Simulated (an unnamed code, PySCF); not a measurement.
# H2Be (SMILES [BeH2]): properties at several levels of theory

| quantity | value | level | conditions |
|---|---|---|---|
| dipole moment | 0.00 D | B3LYP/def2-TZVPD, PySCF | [1] |
| dipole moment | 0.00 D | B3LYP/def2-TZVPD, PySCF | [2] |
| dipole moment | 0.00 D | HF/def2-TZVPD, PySCF | [2] |
| dipole moment | 0.0 D | PBE/def2-TZVPD, PySCF | [2] |
| dipole moment | 0.00 D | PBE/def2-TZVPD, PySCF | [1] |
| highest occupied level | -8.65 eV | B3LYP/def2-TZVPD, PySCF | [2] |
| highest occupied level | -8.64 eV | B3LYP/def2-TZVPD, PySCF | [1] |
| highest occupied level | -12.18 eV | HF/def2-TZVPD, PySCF | [2] |
| highest occupied level | -7.47 eV | PBE/def2-TZVPD, PySCF | [1] |
| highest occupied level | -8.81 eV | PBE0/def2-TZVPD, PySCF | [1] |
| mean static polarisability | 20.7 bohr³ | B3LYP/def2-TZVPD, PySCF | [2] |
| mean static polarisability | 19.1 bohr³ | HF/def2-TZVPD, PySCF | [2] |
| mean static polarisability | 21.6 bohr³ | PBE/def2-TZVPD, PySCF | [2] |
| mean static polarisability | 21.7 bohr³ | PBE/def2-TZVPD, PySCF | [1] |
| mean static polarisability | 20.8 bohr³ | PBE0/def2-TZVPD, PySCF | [1] |
| orbital gap | 7.53 eV | B3LYP/def2-TZVPD, PySCF | [1] |
| orbital gap | 7.55 eV | B3LYP/def2-TZVPD, PySCF | [2] |
| orbital gap | 13.27 eV | HF/def2-TZVPD, PySCF | [2] |
| orbital gap | 5.84 eV | PBE/def2-TZVPD, PySCF | [2] |
| orbital gap | 5.83 eV | PBE/def2-TZVPD, PySCF | [1] |
| orbital gap | 7.95 eV | PBE0/def2-TZVPD, PySCF | [1] |
| atomisation energy De | 618.1 kJ/mol | CCSD(T)/CBS(def2-TZVPPD,def2-QZVPPD), the unnamed code | [3] |

[1] gas phase, geometry PBE-D3(BJ)/def2-TZVPD. [2] gas phase, geometry PBE0-D3(BJ)/def2-TZVPD. [3] geometry B3LYP-D3(BJ)/def2-TZVP (unnamed code). Frozen core, no spin-orbit coupling.

Read each number with its level of theory.
